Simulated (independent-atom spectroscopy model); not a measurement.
# X-ray reflectivity of C / SiO₂

Calculated: specular X-ray reflectivity by Parratt recursion with Névot-Croce roughness and Henke factors; no beam divergence or background; θ is the grazing angle of incidence, not 2θ. Photon energy 8047.8 eV; layers from the top.

```csv
layer,density (g/cm³),thickness (nm),roughness of its top (nm)
C,1.94,20,0.8
SiO₂,2.2,substrate,0.64
```

```
θ (°)  log₁₀ R
  0.1     0.00
 0.15     0.00
  0.2    -0.01
 0.25    -1.32
  0.3    -1.52
 0.35    -2.06
  0.4    -2.50
 0.45    -2.54
  0.5    -2.70
 0.55    -3.08
  0.6    -3.38
 0.65    -3.37
  0.7    -3.45
 0.75    -3.75
  0.8    -4.08
 0.85    -4.08
  0.9    -4.08
 0.95    -4.30
    1    -4.67
 1.05    -4.74
  1.1    -4.68
 1.15    -4.82
  1.2    -5.17
 1.25    -5.40
  1.3    -5.29
 1.35    -5.33
  1.4    -5.64
 1.45    -6.03
  1.5    -5.95
 1.55    -5.89
  1.6    -6.10
 1.65    -6.57
  1.7    -6.67
 1.75    -6.49
  1.8    -6.60
 1.85    -7.04
  1.9    -7.44
 1.95    -7.18
    2    -7.15
 2.05    -7.48
  2.1    -8.15
 2.15    -7.98
  2.2    -7.77
 2.25    -7.96
  2.3    -8.62
 2.35    -8.96
  2.4    -8.48
 2.45    -8.51
  2.5    -9.00
```

The reflectivity stays below one half from 0.25° on. Away from its ends the grid shows 7 minima deeper than 0.02 in log₁₀ R, and log₁₀ R is -9.0 at 2.5°.
